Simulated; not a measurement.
## YB$_{6}$, a known structure type with other elements, at an estimated volume

```
Y B
1.0
     4.04106    0.04658    0.02541
     0.04658    4.08346    0.01947
     0.02541    0.01947    4.04626
Y B
1 6
Direct
  0.00628 0.00140 0.99901
  0.20489 0.49616 0.50199
  0.49158 0.21328 0.49739
  0.78996 0.49910 0.51179
  0.50586 0.79703 0.49656
  0.50149 0.50275 0.20324
  0.49701 0.49230 0.78865
```

Level: PBEsol, no spin polarisation; 420 eV; 5×5×5 (shifted by 0, 0.5, 0.5 steps) mesh; methfessel-paxton occupations (width 0.0682 eV); the program, fixed geometry.

Which atom feels the largest force, and which way?

The largest is on B3: 3.85 eV/Å, components (1.04, -3.70, -0.12). It makes 151° with the line to a nearest neighbour, B2 at 1.62 Å, pointing away from it.

What happens at the Fermi level?

It is a metal, with about 0.96 states/eV a cell as the mean within 0.25 eV of the Fermi level, mostly Y d (52 %) and B p (42 %).

Is it stable against the elements?

-0.34 eV an atom against the elements' usual phases (free molecules for gases, crystals otherwise, with no correction for O₂ or N₂), so it is bound against them; other compounds may still compete. Relaxing would lower it.

What does the stress say?

The pressure is 6.5 GPa (compression positive), so with the atoms held at these fractions the cell would first expand; the forces are large, so a full relaxation may end otherwise. The principal stresses 0.6, 6.2, 12.6 GPa differ, so its shape would change too.

Origin: a known structure type with other elements, at an estimated volume, so it need not be a known compound. Caveats: the k mesh is coarse if the cell is a metal; atoms or cell far from equilibrium.

Timing: the run behind this (7 atoms in its input, 3 SCF iterations) needed 5 s of wall time on one thread (processor not recorded). The program was a development build.
